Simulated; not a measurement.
## Structure search for Sr₂AlO

Computed with DFT PBE, scalar-relativistic, plane waves, PAW. Settings: cutoff 420 eV, Γ-centred meshes spaced at most about 0.3 Å⁻¹, and about 0.25 Å⁻¹ or finer for metals (2π included), Gaussian smearing. Spin is collinear in cells that carry moments; the others ran without spin or lost their moments.

Formation energies are uncorrected and refer to the elements' standard structures at the same level (O₂ as a molecule).

These are static total energies at zero pressure. Only the structures computed here compete, so a lower one can exist. For metals, differences of a few meV/atom aren't resolved. In R-3m, P-3m1 at 24.6 Å³/atom, P-4m2, P6/mmm at 25.3 Å³/atom, P4/mmm at 27.7 Å³/atom and others an odd number of electrons in the primitive cell allows no gap without spin; a larger cell or a magnetic state could open one. A magnetic state wasn't ruled out in cells without spin, among them Cmcm, P-3m1 at 25.6 Å³/atom, Pmma, R-3m, P6_3/mmc and others. The magnetic state reached may not be the lowest.

Invented guesses were relaxed alike, and ends that match in structure, energy and magnetic state were merged. ΔE counts from the first row. Coordination counts Al or Sr atoms around O (for each partner element, those within 1.25 times its shortest distance or 1.15 times the sum of covalent radii, where it is the nearest in units of that sum or under 1.3; a plus sign parts groups by distance over the sum of covalent radii; the shortest distance is added where it exceeds 1.18 times the sum of covalent radii). The ends were matched against large subsets of the Crystallography Open Database and the Materials Project, so a missing match doesn't prove that a structure is unreported.

```tsv
#	reached from	type and space group	atoms	Å³/atom	coordination	ΔE (meV/atom)	gap on mesh (eV)	moments	in databases
1	a cell proposed by chemical analogy	Cmcm (No. 63)	8	24.7	O 2+4	0	0.00	none	no match
2	CeAlSi2 type (P-3m1)	P-3m1 (No. 164)	8	25.6	O 6	65	0.00	none	no match
3	CrFeP2 type (Pmc2_1), changed on relaxing	Pmma (No. 51)	8	25.0	O 6	71	0.00	none	no match
4	a cell proposed by chemical analogy	R-3m (No. 166)	4	25.2	O 6	78	0.00	none	no match
5	a cell proposed by chemical analogy	P6_3/mmc (No. 194)	8	25.4	O 6	84	0.00	none	no match
6	CuNiSb2 type (P-3m1)	P-3m1 (No. 164)	4	24.6	O 6	102	0.00	none	no match
7	CdHgSe2 type (P-4m2)	P-4m2 (No. 115)	4	30.8	O 4	227	0.00	none	no match
8	random cell	P6/mmm (No. 191)	4	25.3	O 2+6	519	0.00	none	no match
9	HfTiN2 type (P4/mmm)	P4/mmm (No. 123)	4	27.7	O 6	718	0.00	none	no match
10	HoAgSn2 type (P4/mmm)	P4/mmm (No. 123)	4	24.8	O 8 from 3.2 Å	789	0.00	none	no match
11	random cell	P6/mmm (No. 191)	4	41.7	O 2	908	0.00	none	no match
12	random cell	P6/mmm (No. 191)	8	42.2	O 2	1250	0.00	none	no match
13	RbAlO2 type (Fd-3m)	Fd-3m (No. 227)	8	87.5	O 12 from 5.8 Å	2422	0.00	parallel, 1.4 μB, with smaller opposite ones on Al	no match
```

The lowest: Space group Cmcm (No. 63), orthorhombic, a = 3.936 Å, b = 23.304 Å, c = 4.316 Å. Sr on its first site is surrounded by 1 O at 2.52 Å, 4 Al at 3.23 Å, 2 Al at 3.47 Å and 6 Sr at 3.85–3.94 Å; around Sr on its second site lie 1 O at 2.38 Å, 4 O at 2.92 Å, 10 Sr at 3.77–3.94 Å, 1 Al at 3.90 Å and 2 Sr at 4.32 Å; around Al lie 2 Al at 2.61 Å, 4 Sr at 3.23 Å and 2 Sr at 3.47 Å; O is surrounded by 2 Sr at 2.38–2.52 Å and 4 Sr at 2.92 Å. Its energy over the elements is −1.28 eV/atom. It lies below the elements, which doesn't yet make it stable against other compounds or structures. An observed structure of this formula, if there is one, may be missing.

```
CELL_PARAMETERS angstrom
1.96797 -11.65184 0.00000
1.96797 11.65184 0.00000
0.00000 0.00000 4.31564
ATOMIC_POSITIONS crystal
Sr 0.09106 0.90894 0.25000
Sr 0.30127 0.69873 0.25000
Sr 0.90894 0.09106 0.75000
Sr 0.69873 0.30127 0.75000
Al 0.53156 0.46844 0.75000
Al 0.46844 0.53156 0.25000
O 0.19899 0.80101 0.25000
O 0.80101 0.19899 0.75000
```

The second: Space group P-3m1 (No. 164), trigonal, a = 3.816 Å, c = 16.261 Å. Sr on its first site has 3 O at 2.57 Å and 9 Sr at 3.69–3.82 Å; around Sr on its second site lie 3 O at 2.74 Å, 3 Al at 3.31 Å and 9 Sr at 3.69–3.82 Å; Al has 3 Al at 2.74 Å and 3 Sr at 3.31 Å; O has 3 Sr at 2.57 Å and 3 Sr at 2.74 Å. Counting Al or Sr atoms around O, the first has O 2+4 and the second has O 6. Cells relaxed within their symmetry can be saddle points. Some structure types and database cells were kept out of the candidates from the start, so a known form may be missing.
